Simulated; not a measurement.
Data:

SrHfN2:
```yaml
crystal:
  lattice:
    - [1.66966, 0.96398, 5.89330]
    - [-1.66966, 0.96398, 5.89330]
    - [0.00000, -1.92796, 5.89330]
  atoms:
    - { symbol: Sr, position: [0.00000, 0.00000, 0.00000] }
    - { symbol: Hf, position: [0.50000, 0.50000, 0.50000] }
    - { symbol: N, position: [0.23293, 0.23293, 0.23293] }
    - { symbol: N, position: [0.76707, 0.76707, 0.76707] }
```

This is the HSE06-relaxed structure.

Task: All from plane-wave PAW HSE06, unless another level is named. Give the band gap.

Result: 1.19 eV (indirect).

Task: What about the valence-band maximum?

Result: at Γ.

Task: Predict the conduction-band minimum.

Result: at F (3 equivalent valleys).

Space group R-3m. The workflow started from a Materials Project entry (that database holds measured and hypothetical structures alike); the Crystallography Open Database copy checked does not list it. Whether it is the stable phase at ambient conditions was not checked. The HSE06 relaxation kept the symmetry of its start; whether a distortion lowers the energy is not shown. No spin polarisation was allowed. The hybrid was solved on a coarse mesh, the path and, where they were found, the r²SCAN edge points; its band edges are the extreme levels among these. Spin–orbit coupling is left out wherever it is not named.

Potentials: the later of the program's two PAW sets.
